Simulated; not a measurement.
Polymorphs of SrO, each relaxed with plane-wave PAW LDA:

A: P6_3/mmc
a = 4.1890 Å, b = 4.1890 Å, c = 5.0493 Å, α = 90.00°, β = 90.00°, γ = 120.00°

```csv
atom,site,symmetry,x,y,z
Sr,2d,-6m2,0.6667,0.3333,0.2500
O,2c,-6m2,0.3333,0.6667,0.2500
```

B: rock salt (Fm-3m)
a = 5.0643 Å, b = 5.0643 Å, c = 5.0643 Å, α = 90.00°, β = 90.00°, γ = 90.00°

```tsv
atom	site	symmetry	x	y	z
Sr	4a	m-3m	0.0000	0.0000	0.0000
O	4b	m-3m	0.5000	0.5000	0.5000
```

C: NiAs type (P6_3/mmc)
a = b = 3.4777 Å, c = 6.0860 Å, α = β = 90.00°, γ = 120.00°

```tsv
atom	site	symmetry	x	y	z
Sr	2c	-6m2	0.3333	0.6667	0.2500
O	2a	-3m.	0.0000	0.0000	0.0000
```

### Question
Order them by energy per atom at 0 K (lowest first) at the level LDA.

### Answer
B (+0 meV/atom), C (+76 meV/atom), A (+94 meV/atom)

### Question
Give each one's gap.

### Answer
A 2.64 eV; B 3.12 eV; C 2.94 eV.

Not the usual ambient phase: A; C. All cells were relaxed under the symmetry of their starts (and spin orders); stability against distortions was not tested throughout. Scalar-relativistic: spin–orbit coupling is off unless named, which matters more the heavier the elements.

Energies hold the estimated change up to a 700 eV cutoff; steps of a few meV lie near the error of the meshes.

Potentials: the later of the program's two PAW sets.
